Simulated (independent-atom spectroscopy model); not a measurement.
X-ray optical constants of YbCdCu₄

Material: YbCdCu₄, density 9.884 g/cm³ (from a cell in the Crystallography Open Database). With n = 1 − δ + iβ, δ and β are computed by summing Henke factors over the formula unit; they are rough near edges. The attenuation length counts photoabsorption alone, and no critical angle is given where β exceeds 0.3 δ.

Input settings:

```yaml
task: "optics"
elements: ["Yb", "Cd", "Cu"]
counts: [1, 1, 4]
density: 9.884   # g/cm^3
photon_energy: [56.8, 91.84, 326.0, 374.0, 1253.6, 2293.2, 4510.8, 5414.7]   # eV
```

```tsv
hν (eV)	δ	β	attenuation length (μm)	critical angle (°)
56.8	6.559e-02	1.162e-01	0.0150	–
91.84	4.419e-02	5.512e-02	0.0195	–
326	8.119e-03	4.144e-03	0.0730	–
374	6.298e-03	2.966e-03	0.0889	–
1253.6	8.598e-04	3.772e-04	0.209	–
2293.2	3.112e-04	8.151e-05	0.528	1.43
4510.8	8.389e-05	1.134e-05	1.93	0.742
5414.7	5.854e-05	5.904e-06	3.09	0.620
```

The total electron density is 2.58 per Å³.
